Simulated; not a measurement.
AlB2:
```xyz
3
Lattice="2.9950 0.0000 0.0000 -1.4975 2.5938 0.0000 0.0000 0.0000 3.2611" Properties=species:S:1:pos:R:3 pbc="T T T"
Al     0.0000     0.0000     0.0000
B      1.4975     0.8646     1.6306
B      0.0000     1.7292     1.6306
```

Relaxed with r²SCAN. Special points in fractions of this cell's reciprocal vectors: Γ (0.000, 0.000, 0.000); M (0.500, 0.000, 0.000); K (0.333, 0.333, 0.000); A (0.000, 0.000, 0.500); L (0.500, 0.000, 0.500); H (0.333, 0.333, 0.500).

### Question
List the band energies nearest the Fermi level at these points for plane-wave PAW r²SCAN.

### Answer
In eV from the Fermi level; about four levels below and three above (degenerate sets whole), none deeper than 8.9 eV; … stands for higher levels left out; points with the same levels are listed once.

```
k                    below                above
-  -----------------------  -------------------
Γ  -5.73 -1.87 -1.87 -0.80       3.40 3.40 7.16
M              -5.15 -1.73       0.98 1.24 3.38
K                        –  0.10 0.10 4.35 4.35
A              -1.15 -1.15       4.49 4.49 6.83
L        -7.59 -5.46 -4.42       3.80 5.00 5.28
H  -8.76 -5.78 -5.78 -1.51               9.64 …
```

Space group P6/mmm. The r²SCAN relaxation kept the symmetry of its start.

Potentials: the earlier of the program's two PAW sets. The files were generated under PBE; for other functionals the program regenerates the frozen cores, and for LDA and PBEsol the local potential too.
